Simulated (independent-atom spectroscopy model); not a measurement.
Calculated for a thin film: kinematic factor at the mean atomic weight, Rutherford cross section in the laboratory frame with L'Ecuyer screening, area = atoms × cross section. Energy loss, isotope splitting and nuclear resonances are left out, resolution is ideal, and atoms about as light as the ion give no peak. Conditions: 1 MeV ⁴He ions, scattering angle 170°.

Question: Every element of the compound shows at least one peak. Which elements are present, and in what ratio?

| energy (keV) | relative intensity |
| --- | --- |
| 73 | 0.18 |
| 362 | 10.2 |
| 763 | 11.7 |
| 843 | 100.0 |

In this model the signal per atom, relative to the largest, is 0.00245 for the peak at 73, 0.0341 for the peak at 362, 0.466 for the peak at 763, 1.00 for the peak at 843.

Answer: Li₃Nb₄NiO₁₂. Assignments: 73 Li, 362 O, 763 Ni, 843 Nb. Intensity over signal per atom gives Li 0.18/0.00245 ≈ 75, O 10.2/0.0341 ≈ 300, Ni 11.7/0.466 ≈ 25, Nb 100.0/1.00 ≈ 100, in the ratio 3 : 12 : 1 : 4.
